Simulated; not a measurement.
AuCu3-type LuZn3

Level of theory: DFT, PBE, scalar-relativistic, no spin polarisation; plane waves to 420 eV with PAW datasets, Γ-centred 8×8×8 mesh, 0.05 eV Gaussian smearing; PAW files: the program's generated set soft_2.

```yaml
crystal:
  lattice:
    - [4.19388, 0.00000, 0.00000]
    - [0.00000, 4.19388, 0.00000]
    - [0.00000, 0.00000, 4.19388]
  atoms:
    - { symbol: Lu, position: [0.00000, 0.00000, 0.00000] }
    - { symbol: Zn, position: [0.00000, 0.50000, 0.50000] }
    - { symbol: Zn, position: [0.50000, 0.50000, 0.00000] }
    - { symbol: Zn, position: [0.50000, 0.00000, 0.50000] }
```

The structure was built from a prototype; whether the compound forms in it isn't claimed.

The run above is the reference. The same cell was run again with other input settings; several of them aren't fit for production, so the rows show the settings' effect and aren't properties of the material.

| keys changed | outcome | ΔE (meV/atom) | P (GPa) | gap on the mesh (eV) | cell moment (μB) | largest force component (eV/Å) | SCF iterations | rough core-seconds | new warnings |
| --- | --- | --- | --- | --- | --- | --- | --- | --- | --- |
| none (reference) | converged | 0.0 | 0.0 | metal | – | 0.000 | – | – | – |
| kpoints.mp_grid.grid: [8, 8, 8] → [10, 10, 10]; basis.ecutwfc: 420 → "51.4 Ry"; scf.occupations.width: 0.05 → null; scf.occupations.method: "gaussian" → "tetrahedron" | converged | -2.5 | -0.1 | metal | – | 0.000 | 8 | 25 | band table not solved further; tetrahedron derivatives may miss energy slope |
| kpoints.mp_grid.shift: [0.5, 0.5, 0.5] | converged | -1.2 | -0.1 | metal | – | 0.000 | 7 | 3 | – |
| scf.initial_density.chi_scale: 0.1; scf.eigensolver.kind: "davidson" | converged | 0.0 | 0.0 | metal | – | 0.000 | 11 | 11 | – |
| scf.convergence.dr2_threshold: 0.0001 | converged | 0.0 | 0.0 | metal | – | 0.000 | 6 | 5 | force scf threshold loose; stress scf threshold loose |

These changes also left energy (to 0.1 meV/atom), pressure, gap, moment and forces as in the reference: accuracy: "high" | scf.lower_state_search: "standard" | basis.ecutrho_ratio: 4 → 9.

ΔE is the energy with the smearing extrapolated to zero. It is left out where the change alters the Hamiltonian or the spin treatment. The varied runs start from atomic densities (corrected by the program's trained start where that serves), with the default search for lower states unless a row changes it.

Task: What happens with these changes: accuracy: "low"; scf.occupations.method: "gaussian" → "methfessel_paxton"; scf.occupations.width: 0.05 → 0.01?

Result: outcome converged, ΔE (meV/atom) 0.2, P (GPa) 0.0, gap on the mesh (eV) metal, largest force component (eV/Å) 0.000, SCF iterations 8, rough core-seconds 6.

Task: What happens with these changes: basis.ecutwfc: 420 → "350 eV"?

Result: outcome converged, ΔE (meV/atom) 6.7, P (GPa) 0.0, gap on the mesh (eV) metal, largest force component (eV/Å) 0.000, SCF iterations 8, rough core-seconds 5, new warnings cutoff below recommended.

Of the reference: Spin–orbit coupling, which matters for such heavy elements, is left out.

Hardware for the timed runs behind this: 2 threads of Arm Neoverse V2. The hosts were shared with other jobs. The program was a development build.
